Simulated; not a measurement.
Task: Ni3Sn4 in space group C2/m (No. 12; Ni on 2a, Ni on 4i, Sn on 4i, Sn on 4i) is relaxed with the unnamed program at the r²SCAN level (PAW). What lattice parameters of the conventional cell result?

Result: a = 12.182 Å, b = 4.060 Å, c = 5.204 Å, β = 105.1°.

Task: Give the free coordinates with the occupied sites.

Result: In one choice of origin and axes:

| atom | site | symmetry | x | y | z |
|---|---|---|---|---|---|
| Ni | 2a | 2/m | 0.0000 | 0.0000 | 0.0000 |
| Ni | 4i | m | 0.2155 | 0.0000 | 0.3361 |
| Sn | 4i | m | 0.0726 | 0.5000 | 0.3140 |
| Sn | 4i | m | 0.1722 | 0.0000 | 0.8125 |

The first step of the workflow began from a Materials Project structure, measured or hypothetical; the Crystallography Open Database files this formula in space group No. 12, but the cells were not matched. Its standing as an ambient phase is unchecked. The cell was relaxed with r²SCAN under the symmetry of its start; its stability against distortions is not shown here. No spin polarisation was allowed. Axis ratios of metals converge slowly with the k-mesh, so a and c are less sure than the volume. Scalar-relativistic: spin–orbit coupling is off unless named, which matters more the heavier the elements.

Potentials: the earlier of the program's two PAW sets.
